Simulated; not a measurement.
Relaxed candidate structures of HfN:

**A**
```
HfN
1.0
    5.93268     0.00000     0.00000
    0.00000     5.93268     0.00000
    0.00000     0.00000     3.45097
N Hf
4 4
Direct
  0.33153   0.66847   0.00000
  0.83153   0.83153   0.50000
  0.16847   0.16847   0.50000
  0.66847   0.33153   0.00000
  0.30994   0.30994   0.00000
  0.80994   0.19006   0.50000
  0.19006   0.80994   0.50000
  0.69006   0.69006   0.00000
```
Spin order: non-magnetic.

**B**
```
HfN
1.0
   -1.53177     1.53177     6.17314
    1.53177    -1.53177     6.17314
    1.53177     1.53177    -6.17314
Hf N
2 2
Cartesian
  0.00000   1.53177   3.08657
  0.00000   0.00000   0.00000
  0.00000   0.00000   6.17314
  1.53177   0.00000   3.08657
```
Spin order: non-magnetic.

**C**
```
CELL_PARAMETERS angstrom
     -2.01274     2.01274     4.63087
      2.01274    -2.01274     4.63087
      2.01274     2.01274    -4.63087
ATOMIC_POSITIONS crystal
  Hf 0.17665 0.17665 0.00000
  Hf 0.82335 0.82335 0.00000
  N  0.75000 0.25000 0.50000
  N  0.25000 0.75000 0.50000
```
Spin order: non-magnetic.

**D**
```
HfN
1.0
    3.15140     0.00000     0.00000
   -1.57570     2.72919     0.00000
    0.00000     0.00000     5.60783
Hf N
2 2
Direct
  0.00000   0.00000   0.50000
  0.00000   0.00000   0.00000
  0.33333   0.66667   0.75000
  0.66667   0.33333   0.25000
```
Spin order: non-magnetic.

**E**
```xyz
4
Lattice="3.1070 0.0000 0.0000 0.0000 3.1070 0.0000 0.0000 0.0000 5.9869" Properties=species:S:1:pos:R:3 pbc="T T T"
Hf     0.0000     0.0000     4.4902
Hf     0.0000     0.0000     1.4967
N      0.0000     1.5535     0.0000
N      1.5535     0.0000     2.9934
```
Spin order: non-magnetic.

### Question
Put the candidates in order of energy per atom, lowest first, for r2SCAN (plane waves to 500 eV, PAW, scalar-relativistic).

### Answer
D (reference), C (+0.07 eV/atom), A (+0.11 eV/atom), B (+0.29 eV/atom), E (+0.39 eV/atom)

### Question
Give each candidate's band gap.

### Answer
No gap: A, B, D, E. C: 0.33 eV (no spin-orbit coupling).

The lowest structure calculated, Fm-3m, cF8, rock salt type, non-magnetic, is not among these; it lies 0.35 eV/atom below the lowest of them. Probably no minimum, since a slightly shaken restart fell lower: P4₂/mnm, tP8, AFLOW prototype AB_tP8_136_g_f (as in BeO), non-magnetic (by 0.12 eV/atom, to P4₂/m). 1 run with a doubtful electronic state, a coarser numerical grid, an end not at rest or a source that can't be used is left out. 1 generated cell of layers, chains or molecules, poorly bound without dispersion, is left out. Each run could gain symmetry but not lose that of its start, so entries can be saddle points. All of these are generated cells (placed on structure types, drawn at random, substituted or restacked) that were not matched to a known phase here. Each structure is listed in the lowest spin state found for it. Static energies at zero pressure. No spin polarisation in the result.
